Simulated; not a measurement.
# Computed properties of WC

WC:
```yaml
crystal:
  lattice:
    - [2.70428, 0.00000, 0.00000]
    - [0.00000, 2.70428, 0.00000]
    - [0.00000, 0.00000, 2.70428]
  atoms:
    - { symbol: W, position: [0.00000, 0.00000, 0.00000] }
    - { symbol: C, position: [0.50000, 0.50000, 0.50000] }
```

Space group Pm-3m (No. 221), CsCl type; conventional cell a = b = c = 2.7043 Å, α = β = γ = 90.00°.

Method: PBEsol (plane waves, PAW). Geometry: relaxed at this level of theory. Other levels are named where they apply.

### Cell and energy

Volume per atom: 9.89 Å³
Density: 16.44 g/cm³
Formation energy from the elements (no fitted shifts): 0.65 eV/atom

### Electronic structure

- Electronic character = metallic (no gap)
- Density of states at the Fermi level = 0.32 states/eV per atom (mean over ±0.08 eV)
- Gap with spin–orbit coupling = none (metallic)

### Mechanics

Bulk modulus (Birch–Murnaghan fit): 392 GPa
Pressure derivative B′: 4.3
Elastic constants (relaxed ions, GPa): C11 = 999, C12 = 84.8, C44 = 172
Mechanical stability: stable (all eigenvalues of C positive)
Hill bulk and shear moduli: 389 and 257 GPa
Young's modulus: 632 GPa
Poisson's ratio: 0.23
Debye temperature from the elastic constants: 608 K

### Phonons

* **Highest zone-centre frequency**: 199 cm^-1
* **Zone-centre stability**: no imaginary mode at Γ

A made-up cell: these elements were put on the sites of a structure type; neither database checked (COD, Materials Project) lists it. It is not the phase usual at ambient conditions (space group No. 187). The PBEsol relaxation kept the symmetry of its start. No spin polarisation was allowed. As this level gives no gap, shear constants depend on the k-mesh and smearing (Fermi–Dirac, 0.1 eV here). As this level gives no gap, phonon frequencies hold no LO–TO term and depend on the k-mesh and smearing (Fermi–Dirac, 0.1 eV here). The references are the lowest solids computed at this level, not always the standard phases. Spin–orbit coupling is left out wherever it is not named.

Potentials: the earlier of the program's two PAW sets. The files were generated under PBE; for other functionals the program regenerates the frozen cores, and for LDA and PBEsol the local potential too.
